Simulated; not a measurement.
**CmGa2 in the MoPt2-type structure**

Computed with an electronic-structure code (plane waves, PAW, 420 eV cutoff): PBEsol, scalar-relativistic, collinear spin, Γ-centred 12×12×12 mesh, 0.05 eV Gaussian smearing; PAW files: the program's generated set soft_2.

```cif
data_structure
_symmetry_space_group_name_H-M 'Immm'
_symmetry_Int_Tables_number 71
_cell_length_a 3.4052
_cell_length_b 4.4081
_cell_length_c 8.5177
_cell_angle_alpha 90.000
_cell_angle_beta 90.000
_cell_angle_gamma 90.000
_cell_volume 127.85
loop_
_atom_site_label
_atom_site_type_symbol
_atom_site_symmetry_multiplicity
_atom_site_Wyckoff_symbol
_atom_site_fract_x
_atom_site_fract_y
_atom_site_fract_z
_atom_site_occupancy
Cm1 Cm 2 a 0.00000 0.00000 0.00000 1
Ga1 Ga 4 i 0.00000 0.00000 0.65880 1
```

The structure was built from a prototype; whether the compound forms in it isn't claimed.

Magnetic state: ferromagnetic, site spin moments Cm 6.61 μB.

Task: Which orbitals carry the states at the Fermi level, and how many states are there?

Result: Within 0.1 eV of it: Ga 4p 33 %, Cm 6d 32 %, Cm 5f 24 % (shares among the projected shells; no valence p shell of Cm is among them). The density of states at the Fermi level is about 2 states/eV per cell, averaged over 0.3 eV.

Density of states (tetrahedra, averaged over 0.4 eV; states/eV per cell of 3 atoms; energy in eV from the Fermi level; projections on Löwdin-orthogonalised atomic orbitals, summed over sites):

| E | total | Cm 5f up | Cm 5f down | Ga 4p | Cm 6d up | Cm 6d down |
| --- | --- | --- | --- | --- | --- | --- |
| -6.45 | 1.3 | 0.0 | 0.0 | 0.2 | 0.1 | 0.2 |
| -6.05 | 0.9 | 0.0 | 0.0 | 0.2 | 0.1 | 0.1 |
| -5.65 | 0.8 | 0.0 | 0.0 | 0.2 | 0.1 | 0.1 |
| -5.25 | 1.0 | 0.0 | 0.0 | 0.2 | 0.1 | 0.1 |
| -4.85 | 0.8 | 0.0 | 0.0 | 0.2 | 0.1 | 0.1 |
| -4.45 | 0.7 | 0.0 | 0.0 | 0.1 | 0.1 | 0.1 |
| -4.05 | 0.5 | 0.1 | 0.0 | 0.1 | 0.0 | 0.1 |
| -3.65 | 0.5 | 0.1 | 0.0 | 0.2 | 0.0 | 0.0 |
| -3.25 | 2.1 | 1.2 | 0.0 | 0.6 | 0.2 | 0.0 |
| -2.85 | 14.3 | 13.3 | 0.0 | 0.6 | 0.2 | 0.1 |
| -2.45 | 3.1 | 1.8 | 0.0 | 0.7 | 0.2 | 0.2 |
| -2.05 | 1.9 | 0.3 | 0.0 | 0.9 | 0.2 | 0.2 |
| -1.65 | 1.4 | 0.1 | 0.0 | 0.6 | 0.3 | 0.1 |
| -1.25 | 1.8 | 0.1 | 0.1 | 0.8 | 0.4 | 0.2 |
| -0.85 | 1.7 | 0.1 | 0.1 | 0.7 | 0.4 | 0.2 |
| -0.45 | 2.0 | 0.0 | 0.2 | 0.8 | 0.5 | 0.3 |
| -0.05 | 2.0 | 0.0 | 0.4 | 0.7 | 0.4 | 0.3 |
| 0.35 | 3.8 | 0.0 | 1.8 | 0.8 | 0.5 | 0.4 |
| 0.75 | 8.6 | 0.0 | 6.5 | 0.8 | 0.6 | 0.4 |
| 1.15 | 7.8 | 0.0 | 5.7 | 0.8 | 0.6 | 0.4 |
| 1.55 | 3.2 | 0.0 | 1.2 | 0.8 | 0.5 | 0.5 |
| 1.95 | 2.4 | 0.0 | 0.5 | 0.8 | 0.3 | 0.6 |
| 2.35 | 1.9 | 0.0 | 0.2 | 0.7 | 0.4 | 0.4 |
| 2.75 | 1.1 | 0.0 | 0.1 | 0.4 | 0.2 | 0.3 |
| 3.15 | 1.4 | 0.0 | 0.1 | 0.5 | 0.4 | 0.2 |
| 3.55 | 1.7 | 0.0 | 0.1 | 0.5 | 0.5 | 0.3 |
| 3.95 | 1.7 | 0.0 | 0.1 | 0.5 | 0.5 | 0.3 |

Without a U the 5f levels of Cm lie too near the Fermi level, so their share of the states there, and what hangs on it, is overstated. These numbers lack spin–orbit coupling. The run wasn't fully tested for a lower electronic state. Site moments are of spin, integrated over atomic spheres. Only parallel moments were tried, so the real magnetic order may be another.

The run behind this (3 atoms in its input, 2 SCF iterations) needed 49 s of wall time on 4 threads (processor not recorded). The program was a development build.
